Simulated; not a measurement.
A: Ag (space group P6_3/mmc), a = 2.8582 Å, b = 2.8582 Å, c = 9.4214 Å, α = 90.00°, β = 90.00°, γ = 120.00°
B: Co (hcp, Mg type), a = 2.4573 Å, b = 2.4573 Å, c = 3.9686 Å, α = 90.00°, β = 90.00°, γ = 120.00°
C: ZrO2 (tetragonal-ZrO2 type, space group P4_2/nmc), a = b = 3.584 Å, c = 5.177 Å, α = β = γ = 90.00°
D: CoGe$_{2}$ (space group Cmce), a = 10.7569 Å, b = 5.5919 Å, c = 5.5901 Å, α = β = γ = 90.00°

Scan: energy against volume (even scaling of the relaxed cell, symmetry kept). One method and one kind of scan serve all of them; meshes and ranges differ. All were relaxed with their symmetry unable to fall. At this level CoGe2 is a metal. CoGe2 is run without spin polarisation. Relaxed Co ends ferromagnetic. The relaxation of Co began in P-3m1 and ended in this group. This is a high-temperature form of ZrO2. This is one of several known forms of Ag; the measured ambient cells at hand have space group No. 225. This structure of CoGe2 comes from the Materials Project and wasn't matched to a measured cell, so whether it has been observed is unchecked. ZrO2 is run without spin polarisation. The magnetic order is the one the run started from; other orders were not tried. (This holds for the magnetic or f-shell members.)

Q: Order them by bulk modulus at fixed cell shape (fitted) (lowest first) at the level PBEsol (plane waves to 420 eV, PAW, scalar-relativistic).

A: A (118 GPa), D (146 GPa), C (195 GPa), B (245 GPa)

(A scan under strain: stresses follow from slopes of the energy per volume, elastic moduli from its curvatures.)
